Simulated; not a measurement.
## LaLuF2: competing structures

These are results of an electronic-structure code, DFT PBE, scalar-relativistic, plane waves, PAW, not measurements. All cells share a 420 eV cutoff and Γ-centred k meshes spaced at most about 0.3 Å⁻¹ (about 0.25 or finer for metals, 2π included). No spin polarisation.

Energies over the elements count from the elements' standard structures at the same level (F₂ as a molecule), with no fitted energy shifts.

These are static total energies at zero pressure. Only the structures computed here compete, so a lower one can exist.

Invented guesses were relaxed alike, and ends that match in structure were merged. ΔE counts from the first row. Coordination counts F atoms around La and Lu (those within 1.25 times the shortest such distance or 1.15 times the sum of covalent radii). The ends were matched against large subsets of the Crystallography Open Database and the Materials Project, so a missing match doesn't prove that a structure is unreported.

| # | reached from | type and space group | atoms | Å³/atom | coordination | ΔE (meV/atom) | gap on mesh (eV) | in databases |
| --- | --- | --- | --- | --- | --- | --- | --- | --- |
| 1 | LiCu2Sn type (P6_3/mmc) | P6_3/mmc (No. 194) | 8 | 22.2 | La 6, Lu 2 | 0 | 0.00 | no match |
| 2 | MnAgO2 type (C2/m), changed on relaxing | R-3m (No. 166) | 4 | 21.2 | La 6, Lu 2 | 118 | 0.00 | no match |
| 3 | NaAgO2 type (C2/m) | C2/m (No. 12) | 4 | 19.2 | La 6, Lu 4 | 250 | 0.00 | no match |
| 4 | SrFeO2 type (P4/mmm) | P4/mmm (No. 123) | 4 | 19.6 | La 8, Lu 4 | 373 | 0.00 | no match |
| 5 | random cell | P4/mmm (No. 123) | 4 | 22.0 | La 4, Lu 4 | 450 | 0.00 | no match |

The lowest: Space group P6_3/mmc (No. 194), hexagonal, a = 4.123 Å, c = 12.042 Å. Around La lie 6 F at 2.49 Å and 6 Lu at 3.84 Å; around Lu lie 2 F at 2.29 Å and 6 La at 3.84 Å; around F lie 1 Lu at 2.29 Å, 3 La at 2.49 Å and 3 F at 2.78 Å. Its energy over the elements is −2.49 eV/atom. It lies below the elements, which doesn't yet make it stable against other compounds or structures. An observed structure of this formula, if there is one, may be missing.

```
La Lu F
1.0
     4.12299    0.00000    0.00000
    -2.06149    3.57061    0.00000
     0.00000    0.00000   12.04164
La Lu F
2 2 4
Direct
  0.00000 0.00000 0.50000
  0.00000 0.00000 0.00000
  0.66667 0.33333 0.75000
  0.33333 0.66667 0.25000
  0.66667 0.33333 0.55989
  0.33333 0.66667 0.05989
  0.66667 0.33333 0.94011
  0.33333 0.66667 0.44011
```

The second: Space group R-3m (No. 166), trigonal, a = 3.517 Å, c = 23.782 Å. Around La lie 6 F at 2.71 Å; Lu has 2 F at 2.16 Å; around F lie 1 Lu at 2.16 Å and 3 La at 2.71 Å. Counting F atoms around La and Lu, the first and the second both have La 6, Lu 2. Cells relaxed within their symmetry can be saddle points. Some structure types and database cells were kept out of the candidates from the start, so a known form may be missing.
